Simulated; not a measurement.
YN (rock salt)

```xyz
4
Lattice="0.0000 4.9058 4.9058 2.4529 2.4529 4.9058 2.4529 2.4529 0.0000" Properties=species:S:1:pos:R:3 pbc="T T T"
Y      0.0000     0.0000     0.0000
Y      2.4529     4.9058     2.4529
N      2.4529     2.4529     2.4529
N      2.4529     4.9058     4.9058
```

The atoms are displaced by Q × the pattern below (from a DFPT mode at X = (0.5, 0.5, 0.0), largest move 1; Q in Å), at fixed cell. It is one choice among 2 degenerate patterns. (q is in reciprocal vectors of the primitive cell; the cell shown is doubled to hold the pattern.)

| atom | x | y | z |
|---|---|---|---|
| Y1 | 0.000 | -1.000 | 0.000 |
| Y2 | 0.000 | 1.000 | 0.000 |
| N3 | 0.000 | -0.509 | 0.000 |
| N4 | 0.000 | 0.509 | 0.000 |

Computed with PBE (plane waves to 420 eV, PAW, scalar-relativistic). k mesh 12×12×12 (Γ-centred), Fermi-Dirac smearing 0.05 eV. Energies are smeared free energies. Compression counts positive. The relaxation of YN began in P3_121 and ended in this group. YN is run without spin polarisation. YN was relaxed with its symmetry unable to fall. The zero of ΔE is the undisplaced structure.

| Q (Å) | ΔE (eV/cell) | −dE/dQ from forces (eV/Å) | P (GPa) |
|---|---|---|---|
| -0.100 | 0.1003 | 2.234 | 1.45 |
| -0.083 | 0.0671 | 1.759 | 0.99 |
| -0.067 | 0.0414 | 1.332 | 0.62 |
| -0.050 | 0.0225 | 0.946 | 0.34 |
| -0.033 | 0.0096 | 0.598 | 0.14 |
| -0.017 | 0.0023 | 0.284 | 0.03 |
| 0.000 | 0.0000 | 0.000 | -0.01 |
| 0.017 | 0.0023 | -0.284 | 0.03 |
| 0.033 | 0.0096 | -0.598 | 0.14 |
| 0.050 | 0.0225 | -0.946 | 0.34 |
| 0.067 | 0.0414 | -1.332 | 0.62 |
| 0.083 | 0.0671 | -1.759 | 0.99 |
| 0.100 | 0.1003 | -2.234 | 1.45 |

Key numbers:

- Energy at Q = 0.100 Å: 100.3 meV/cell
- Space group of the distorted cell: Cmcm (No. 63), lowered from Fm-3m
- Symmetry of the curve: even: the same for both signs
- Shape of the curve: a single well with its minimum at or next to zero displacement
- Harmonic wavenumber from the curvature (finite differences): 157 cm⁻¹
- Wavenumber by perturbation theory (DFPT, on another k mesh): 156 cm⁻¹

The 13 points together took very roughly 3 core-minutes.

(For displaced atoms, the force is minus the slope of the energy, and its curvature is a force constant, which sets phonon frequencies.)
